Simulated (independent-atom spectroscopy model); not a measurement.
LaFe₁₂B₆: electron backscattering and penetration

Material: LaFe₁₂B₆, density 7.287 g/cm³ (from a DFT-relaxed cell). Monte Carlo simulation with 6000 electron tracks, free-atom Dirac elastic cross sections and the Joy-Luo stopping power; no straggling, secondaries or channelling.

Beam tilt 60° from the normal.

```csv
beam (keV),backscatter coefficient,mean exit energy / beam energy,depth holding 99 % of tracks (nm),median deposition depth (nm),radius holding 90 % of exits (nm)
10,0.49,0.77,350,90,220
15,0.49,0.77,680,180,440
50,0.51,0.78,5400,1400,3300
```

Run: 2.0 s of CPU time on 1 thread of Intel(R) Xeon(R) Processor @ 2.60GHz (shared host), peak memory 0.87 GiB.
